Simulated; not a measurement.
LaF3 (space group P6_3/mmc)

```
CELL_PARAMETERS angstrom
      8.15301     0.00000     0.00000
     -2.03825     3.53035     0.00000
      0.00000     0.00000     7.20695
ATOMIC_POSITIONS crystal
  La 0.33333 0.33333 0.25000
  La 0.83333 0.33333 0.25000
  La 0.16667 0.66667 0.75000
  La 0.66667 0.66667 0.75000
  F  0.16667 0.66667 0.41900
  F  0.66667 0.66667 0.41900
  F  0.33333 0.33333 0.58100
  F  0.83333 0.33333 0.58100
  F  0.33333 0.33333 0.91900
  F  0.83333 0.33333 0.91900
  F  0.16667 0.66667 0.08100
  F  0.66667 0.66667 0.08100
  F  0.00000 0.00000 0.75000
  F  0.50000 0.00000 0.75000
  F  0.00000 0.00000 0.25000
  F  0.50000 0.00000 0.25000
```

The atoms are displaced by Q × the pattern below (from a DFPT mode at M = (0.5, 0.0, 0.0), largest move 1; Q in Å), at fixed cell. (q is in reciprocal vectors of the primitive cell; the cell shown is doubled to hold the pattern.)

```csv
atom,x,y,z
La1,0.000,0.000,-0.195
La2,0.000,0.000,0.195
La3,0.000,0.000,0.195
La4,0.000,0.000,-0.195
F5,-0.583,-0.337,0.232
F6,0.583,0.337,-0.232
F7,0.583,0.337,-0.232
F8,-0.583,-0.337,0.232
F9,-0.583,-0.337,-0.232
F10,0.583,0.337,0.232
F11,0.583,0.337,0.232
F12,-0.583,-0.337,-0.232
F13,0.000,0.000,-1.000
F14,0.000,0.000,1.000
F15,0.000,0.000,-1.000
F16,0.000,0.000,1.000
```

All values below come from LDA (plane waves to 420 eV, PAW, scalar-relativistic). k mesh 9×9×5 (Γ-centred), Fermi-Dirac smearing 0.05 eV. The energy includes the smearing's −TS. LaF3 is run without spin polarisation. LaF3 was relaxed with its symmetry unable to fall. This is one of several known forms of LaF3; the measured ambient cells at hand have space group No. 165. ΔE is measured from the undisplaced structure.

```tsv
Q (Å)	ΔE (meV/cell)
-0.4400	129.7
-0.3667	44.3
-0.2933	4.2
-0.2200	-8.4
-0.1467	withheld
-0.0733	-2.3
0.0000	0.0
0.0733	-2.3
0.1467	withheld
0.2200	-8.4
0.2933	4.2
0.3667	44.3
0.4400	129.7
```

Question: Fit an even polynomial form (powers 2, 4) to the given rows and predict ΔE at Q = -0.1467.

Answer: Least squares on the 11 given rows: ΔE = (-449.0)·Q² + (5782)·Q⁴, in meV/cell with Q in Å; root-mean-square residual 0.12 meV/cell. At -0.1467 the fit gives -7.0 meV/cell; the calculation gives -7.1 meV/cell, so the interpolation is off by 0.1 (+1.4 %). The quadratic term alone would give -9.7 meV/cell: it is negative, as the undisplaced cell is unstable along this move.

(For displaced atoms, the force is minus the slope of the energy, and its curvature is a force constant, which sets phonon frequencies.)
